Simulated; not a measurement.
Mn3Sn: computed property card

Mn3Sn:
```cif
data_Mn12Sn4
_chemical_formula_sum 'Mn12 Sn4'
_space_group_name_H-M_alt 'P 1'
_space_group_IT_number 1
_cell_length_a 5.38767
_cell_length_b 5.38767
_cell_length_c 8.50864
_cell_angle_alpha 90.000
_cell_angle_beta 90.000
_cell_angle_gamma 120.000
loop_
_space_group_symop_operation_xyz
  'x, y, z'
loop_
_atom_site_label
_atom_site_type_symbol
_atom_site_fract_x
_atom_site_fract_y
_atom_site_fract_z
_atom_site_occupancy
Mn1 Mn 0.84919 0.69838 0.86952 1
Mn2 Mn 0.15081 0.84919 0.13048 1
Mn3 Mn 0.30162 0.15081 0.86952 1
Mn4 Mn 0.15081 0.30162 0.13048 1
Mn5 Mn 0.84919 0.15081 0.86952 1
Mn6 Mn 0.69838 0.84919 0.13048 1
Sn1 Sn 0.33333 0.66667 0.88127 1
Sn2 Sn 0.66667 0.33333 0.11873 1
Mn7 Mn 0.84919 0.69838 0.36952 1
Mn8 Mn 0.15081 0.84919 0.63048 1
Mn9 Mn 0.30162 0.15081 0.36952 1
Mn10 Mn 0.15081 0.30162 0.63048 1
Mn11 Mn 0.84919 0.15081 0.36952 1
Mn12 Mn 0.69838 0.84919 0.63048 1
Sn3 Sn 0.33333 0.66667 0.38127 1
Sn4 Sn 0.66667 0.33333 0.61873 1
```
The run is spin-polarised; directions of the spins, atom by atom: ↑ ↑ ↑ ↑ ↑ ↑ 0 0 ↓ ↓ ↓ ↓ ↓ ↓ 0 0.

Space group P-3m1 (No. 164); conventional cell a = 5.388 Å, b = 5.388 Å, c = 4.254 Å, α = 90.00°, β = 90.00°, γ = 120.00°.

Method: plane-wave PAW PBEsol. The cell and atoms are relaxed at this level. Other levels are named where they apply.

**Cell and energy**

```
Property                                                     Result
-----------------------------------------------------  ------------
Volume per atom                                            13.37 Å³
Density                                                  8.80 g/cm³
Formation energy from the elements (no fitted shifts)  0.17 eV/atom
```

**Electronic structure**

```
Item                                                                        Result
------------------------------------  --------------------------------------------
Electronic character                                             metallic (no gap)
Density of states at the Fermi level  0.74 states/eV per atom (mean over ±0.08 eV)
```

**Magnetism**

```
Property                   Result
--------------  -----------------
Magnetic order  antiferromagnetic
Net moment       0.00 μB per atom
```

**Mechanics**

```
Quantity                              Value
----------------------------------  -------
Bulk modulus (Birch–Murnaghan fit)  159 GPa
Pressure derivative B′                  5.4
```

The workflow started from an entry of the Crystallography Open Database (COD); the relaxed space group is not among those it files for this formula. COD files the formula under space group No. 194. Its standing as an ambient phase is unchecked. The cell was relaxed with PBEsol under the symmetry of its start, as lowered by the spin order; its stability against distortions is not shown here. Magnetic state: antiferromagnetic, chosen from 5 collinear starts compared on coarse meshes (ties went to the first, and starts can fall back to one state), not a proven ground state. The volume moved by -15 % from the start of the relaxation. Its formation energy is positive at this level, so the cell may be metastable or incomplete. The volume fell by over 15 % from the filed cell, which may lack light atoms or belong to other conditions. Point labels and valley counts follow the cell and symmetry of the run, lower than the named group. Axis ratios of metals converge slowly with the k-mesh, so a and c are less sure than the volume. The references are the lowest solids computed at this level, not always the standard phases. Spin–orbit coupling is left out wherever it is not named.

Potentials: the earlier of the program's two PAW sets. The files were generated under PBE; for other functionals the program regenerates the frozen cores, and for LDA and PBEsol the local potential too.
